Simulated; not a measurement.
In the unnamed program at the PBEsol level (PAW), ScAs in the rock salt structure (Fm-3m) relaxes to a = 5.411 Å. As has 6 nearest neighbours from 2.71 Å (octahedral); Sc has 6 nearest neighbours from 2.71 Å (octahedral). Its formation energy from the elements is -1.42 eV/atom, with no fitted shifts.

Electronic character: metallic (no gap). Gap from PBEsol with spin–orbit coupling: none (metallic).

The bulk modulus is 92.6 GPa. The relaxed-ion elastic constants in GPa are C11 = 213, C12 = 32.2, C44 = 41.3. The elastic constants imply a Debye temperature near 411 K. Bader charges are As -1.54, Sc +1.54 e.

The workflow started from an entry of the Crystallography Open Database (COD). Whether it is the stable phase at ambient conditions was not checked. The PBEsol relaxation kept the symmetry of its start; whether a distortion lowers the energy is not shown. The run is not spin-polarised. As this level gives no gap, shear constants depend on the k-mesh and smearing (Fermi–Dirac, 0.1 eV here). The references are the lowest solids computed at this level, not always the standard phases. Spin–orbit coupling is left out wherever it is not named.

Potentials: the later of the program's two PAW sets.
